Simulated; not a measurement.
According to the unnamed program at the LDA level (PAW), Li in the dhcp (α-La type) structure (P6_3/mmc) relaxes to a = 2.994 Å, c = 9.766 Å. Li on 2a has 12 nearest neighbours from 2.99 Å (cuboctahedral); Li on 2c has 12 nearest neighbours from 2.99 Å (anticuboctahedral).

Electronic character: metallic (no gap).

The first step of the workflow began from a Materials Project structure, measured or hypothetical; the Crystallography Open Database files this formula in space group No. 194, but the cells were not matched. It is not the phase usual at ambient conditions (space group No. 229). Symmetry was held in the LDA relaxation; whether a distortion lowers the energy is not shown. Axis ratios of metals converge slowly with the k-mesh, so a and c are less sure than the volume.

Potentials: the later of the program's two PAW sets.
